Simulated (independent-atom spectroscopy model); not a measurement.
**X-ray reflectivity of Hf / TaN / Ta / Si**

Model calculation of the specular X-ray reflectivity by Parratt recursion with Névot-Croce roughness and Henke factors; no beam divergence or background; θ is the grazing angle of incidence, not 2θ. Photon energy 6930.3 eV; layers from the top.

```
layer  density (g/cm³)  thickness (nm)  roughness of its top (nm)
   Hf            12.96            12.5                       0.98
  TaN            13.51            31.3                       0.29
   Ta            15.82            2.53                       0.49
   Si             2.33       substrate                       0.34
```

(θ (°), log₁₀ R): (0.070, -0.01), (0.090, -0.02), (0.110, -0.02), (0.130, -0.02), (0.150, -0.03), (0.170, -0.03), (0.190, -0.04), (0.210, -0.04), (0.230, -0.05), (0.250, -0.05), (0.270, -0.06), (0.290, -0.06), (0.310, -0.07), (0.330, -0.08), (0.350, -0.08), (0.370, -0.09), (0.390, -0.10), (0.410, -0.12), (0.430, -0.13), (0.450, -0.15), (0.470, -0.18), (0.490, -0.22), (0.510, -0.29), (0.530, -0.43), (0.550, -0.67), (0.570, -0.90), (0.590, -1.01), (0.610, -1.04), (0.630, -1.27), (0.650, -1.20), (0.670, -1.24), (0.690, -1.62), (0.710, -1.66), (0.730, -1.49), (0.750, -1.71), (0.770, -2.38), (0.790, -2.03), (0.810, -1.78), (0.830, -2.02), (0.850, -2.89)

The reflectivity stays below one half from 0.53° on. Away from its ends the grid shows 3 minima deeper than 0.02 in log₁₀ R, and log₁₀ R is -2.9 at 0.85°.
